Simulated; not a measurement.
Relaxed YN (rock salt):

```xyz
4
Lattice="0.0000 4.9058 4.9058 2.4529 2.4529 4.9058 2.4529 2.4529 0.0000" Properties=species:S:1:pos:R:3 pbc="T T T"
N      0.0000     0.0000     0.0000
N      2.4529     4.9058     2.4529
Y      2.4529     2.4529     2.4529
Y      2.4529     4.9058     4.9058
```

The atoms are displaced by Q × the pattern below, of wave vector X = (0.5, 0.5, 0.0), at fixed cell (Q in Å). By its forces on this mesh it is no single normal mode but a mixture. It is one choice among 2 degenerate patterns. (q is in reciprocal vectors of the primitive cell; the cell shown is doubled to hold the pattern.)

```tsv
atom	x	y	z
N1	0.000	-0.804	0.000
N2	0.000	0.804	0.000
Y3	0.000	-1.000	0.000
Y4	0.000	1.000	0.000
```

These are PBE (plane waves to 420 eV, PAW, scalar-relativistic) values and carry that method's errors. k mesh 12×12×12 (Γ-centred), Fermi-Dirac smearing 0.05 eV. E stands for the smeared free energy. YN is run without spin polarisation. YN was relaxed with its symmetry unable to fall. The zero of ΔE is the undisplaced structure.

```tsv
Q (Å)	ΔE (meV/cell)
-0.180	518
-0.150	325
-0.120	188
-0.090	withheld
-0.060	38
-0.030	9
0.000	0
0.030	9
0.060	38
0.090	withheld
0.120	188
0.150	325
0.180	518
```

Q: Fit an even polynomial form (powers 2, 4) to the given rows and predict ΔE at Q = -0.090.

A: Least squares on the 11 given rows: ΔE = (10700)·Q² + (163900)·Q⁴, in meV/cell with Q in Å; root-mean-square residual 1.3 meV/cell. At -0.090 the fit gives 97 meV/cell; the calculation gives 96 meV/cell, so the interpolation is off by 1 (+1.0 %). The quadratic term alone would give 87 meV/cell.

(For displaced atoms, the force is minus the slope of the energy, and its curvature is a force constant, which sets phonon frequencies.)
